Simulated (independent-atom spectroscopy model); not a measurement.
## In₃Co: X-ray fluorescence

Material: In₃Co, density 8.088 g/cm³ (from a cell in the Crystallography Open Database). Calculated with the Sherman equation for a thick sample under monochromatic light: primary fluorescence only, ideal detector. Only a fixed set of main lines is modelled (Kα, Kβ; from Sc Lℓ, Lη, Lα, Lβ1-4,6,15, Lγ1-3; from Gd Mα and Mβ, which are rough), and Siegbahn partners within 80 eV are merged at their weighted mean. Lines under 1 keV or 0.3 % are left out.

Input settings:

```yaml
task: "xrf"
elements: ["In", "Co"]
counts: [3, 1]
density: 8.088   # g/cm^3
photon_energy: 59.54   # keV
incidence_angle: 45   # deg
take_off_angle: 45   # deg
```

Conditions: 59.54 keV photons, incidence 45°, take-off 45° from the surface.

```csv
energy (keV),assignment,relative intensity,depth (μm)
3.286,"In Lα1,2",0.33,1.9
24.002,In Kα2,52.5,46
24.210,In Kα1,100.0,47
27.263,"In Kβ1,3",34.4,58
27.863,In Kβ2,6.5,60
```

The depth is the 1/e sampling depth of each line in this geometry.

No peak is listed for Co: its lines are not excited, lie outside the range or fall under the cut.
